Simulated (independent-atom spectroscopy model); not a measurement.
## Na₂Mn₂Se₃: photoelectron survey

Material: Na₂Mn₂Se₃, density 3.752 g/cm³ (from a DFT-relaxed cell). Simulated survey. Each area is atoms × Dirac-Hartree-Slater cross section × dipole angular factor (unpolarised light) × TPP-2M mean free path, with flat transmission and tabulated elemental binding energies, so there are no chemical shifts. The TPP-2M gap parameter is set to 0, which shortens the paths if the solid is an insulator. At this photon energy non-dipole terms are ignored and TPP-2M is extrapolated. Listed are full shells bound by more than 14 eV, with kinetic energy above 150 eV and area above 1 % of the strongest (a doublet is listed only if both partners pass the cuts on binding and kinetic energy, and then whole if its stronger partner passes 1 %); Auger lines and the 2s levels of N, O and F are left out, and shallow levels are bands in real solids.

Conditions: photon energy 2984.3 eV, 60° between source and analyser.

```
binding energy (eV)  assignment  relative intensity
               47.2       Mn 3p                 4.8
               54.6    Se 3d5/2                 4.0
               55.5    Se 3d3/2                 2.8
               63.5       Na 2s                 1.8
               82.3       Mn 3s                 3.9
              160.7    Se 3p3/2                18.9
              166.5    Se 3p1/2                10.0
              229.6       Se 3s                13.5
              638.7    Mn 2p3/2                22.9
              649.9    Mn 2p1/2                12.0
              769.1       Mn 2s                21.7
             1070.8       Na 1s                23.8
             1433.9    Se 2p3/2               100.0
             1474.3    Se 2p1/2                51.9
             1652.0       Se 2s                43.9
```

Question: How do the shares of the listed intensity compare with the atomic fractions?

Answer: Se: 72.9 % of the intensity, 42.9 % of the atoms; Mn: 19.4 % of the intensity, 28.6 % of the atoms; Na: 7.6 % of the intensity, 28.6 % of the atoms. Subshell cross sections and mean free paths differ from peak to peak.
